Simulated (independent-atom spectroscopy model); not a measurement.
HfMn: ion backscattering

Material: HfMn, density 11.836 g/cm³ (from a DFT-relaxed cell). Calculated for a thin film: kinematic factor at the mean atomic weight, Rutherford cross section in the laboratory frame with L'Ecuyer screening, area = atoms × cross section. Energy loss, isotope splitting and nuclear resonances are left out, resolution is ideal, and atoms about as light as the ion give no peak.

Conditions: 3 MeV ⁷Li ions, scattering angle 120°.

| energy (keV) | assignment | relative intensity | kinematic factor | cross section (b/sr) |
| --- | --- | --- | --- | --- |
| 2040 | Mn | 12.0 | 0.6801 | 1.41 |
| 2666 | Hf | 100.0 | 0.8887 | 11.7 |

Question: How do the shares of the listed intensity compare with the atomic fractions?

Answer: Hf: 89.3 % of the intensity, 50.0 % of the atoms; Mn: 10.7 % of the intensity, 50.0 % of the atoms. The Rutherford cross section grows roughly as Z².
